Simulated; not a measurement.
Tb (hcp (Mg type)), relaxed with PBE+D3(BJ) (plane waves, PAW): a = b = 3.5093 Å, c = 5.6291 Å, α = β = 90.00°, γ = 120.00°.

- spin order and moments (μB): antiferromagnetic; net 0.00 per atom; largest site about 6.0

### Question
The same phase is relaxed and computed with PBE in the same code. What are the cell and these values now?

### Answer
a = 3.5879 Å, b = 3.5879 Å, c = 5.7545 Å, α = 90.00°, β = 90.00°, γ = 120.00°.

- spin order and moments (μB): antiferromagnetic; net 0.00 per atom; largest site about 6.0

The 4f shell is in the valence, and the state reached may lie above the lowest one. Spin orders computed, not proven ground states: Tb, hcp (Mg type) with PBE+D3(BJ) antiferromagnetic; Tb, hcp (Mg type) with PBE antiferromagnetic. Real terbium is ferromagnetic at low temperature, so both cells belong to a spin order other than that of its ground state. All cells were relaxed under the symmetry of their starts (and spin orders); stability against distortions was not tested throughout. No Hubbard U is applied. Spin–orbit coupling is left out wherever it is not named.

Potentials: the later of the program's two PAW sets.

The program is a plane-wave DFT code.
